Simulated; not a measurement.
Crystals of one structure type (zinc blende) and one family of elements, relaxed and computed with DFT-PBEsol with PAW potentials.

```json
[
 {"crystal": "BN", "V (Å³/atom)": "5.86", "gap (eV)": "4.30"},
 {"crystal": "AlN", "V (Å³/atom)": "10.49", "gap (eV)": "?"},
 {"crystal": "GaN", "V (Å³/atom)": "11.38", "gap (eV)": "1.70"},
 {"crystal": "AlP", "V (Å³/atom)": "20.46", "gap (eV)": "1.45"},
 {"crystal": "AlAs", "V (Å³/atom)": "22.84", "gap (eV)": "1.34"},
 {"crystal": "InP", "V (Å³/atom)": "25.39", "gap (eV)": "0.57"},
 {"crystal": "AlSb", "V (Å³/atom)": "29.18", "gap (eV)": "1.14"}
]
```

### Question
Fit a straight line to E_g against V and predict the withheld value.

### Answer
Least squares on the 6 shown rows: E_g = -0.125 × V + (4.148), with a scatter of 0.64. For AlN this gives 2.84. The run itself gave 3.19, within the scatter.

All cells were relaxed under the symmetry of their starts (and spin orders); stability against distortions was not tested throughout. Scalar-relativistic: spin–orbit coupling is off unless named, which matters more the heavier the elements.

Potentials: the later of the program's two PAW sets.
